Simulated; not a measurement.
NaNbO3 (cubic perovskite)

```
NaNbO3
1.0
    3.94835     0.00000     0.00000
    0.00000     3.94835     0.00000
    0.00000     0.00000     3.94835
Na Nb O
1 1 3
Cartesian
  0.00000   0.00000   0.00000
  1.97418   1.97418   1.97418
  1.97418   1.97418   0.00000
  0.00000   1.97418   1.97418
  1.97418   0.00000   1.97418
```

Two coordinates are scanned: the volume, and the ratio of the stretch along z (the conventional c axis) to the stretch across it. Atoms keep their fractional coordinates.

All values below come from r2SCAN (plane waves to 500 eV, PAW, scalar-relativistic). k mesh 8×8×8 (Γ-centred), Fermi-Dirac smearing 0.05 eV. Stress and pressure are positive under compression. NaNbO3 is run without spin polarisation. NaNbO3 was relaxed with its symmetry unable to fall. This is a high-temperature form of NaNbO3.

| σzz (GPa) | V/V₀ = 0.960 | V/V₀ = 0.980 | V/V₀ = 1.000 | V/V₀ = 1.020 | V/V₀ = 1.040 |
|---|---|---|---|---|---|
| (c/a)/(c/a)₀ = 0.920 | 39.1 | 32.3 | 26.1 | 20.5 | 15.5 |
| (c/a)/(c/a)₀ = 0.960 | 22.0 | 16.4 | 11.3 | 6.7 | 2.5 |
| (c/a)/(c/a)₀ = 1.000 | 8.9 | 4.2 | 0.0 | -3.8 | (withheld) |
| (c/a)/(c/a)₀ = 1.040 | (withheld) | -5.0 | -8.5 | -11.6 | -14.3 |
| (c/a)/(c/a)₀ = 1.080 | -8.8 | -12.0 | -14.9 | -17.4 | (withheld) |

Task: Fill in the missing entries.

Result: 
- (c/a)/(c/a)₀ = 1.000, V/V₀ = 1.040: -7.2
- (c/a)/(c/a)₀ = 1.040, V/V₀ = 0.960: -1.2
- (c/a)/(c/a)₀ = 1.080, V/V₀ = 1.040: -19.6

(A scan under strain: stresses follow from slopes of the energy per volume, elastic moduli from its curvatures.)
